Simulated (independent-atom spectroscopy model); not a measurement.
La: electron backscattering and penetration

Material: La, density 6.15 g/cm³ (nominal value). Monte Carlo simulation with 6000 electron tracks, free-atom Dirac elastic cross sections and the Joy-Luo stopping power; no straggling, secondaries or channelling.

Beam tilt 0° from the normal.

```tsv
beam (keV)	backscatter coefficient	mean exit energy / beam energy	depth holding 99 % of tracks (nm)	median deposition depth (nm)	radius holding 90 % of exits (nm)
15	0.43	0.75	990	290	510
20	0.43	0.75	1600	460	850
30	0.43	0.75	3100	890	1700
```

Run: 3.0 s of CPU time on 1 thread of Intel(R) Xeon(R) Processor @ 2.60GHz (shared host), peak memory 0.87 GiB.
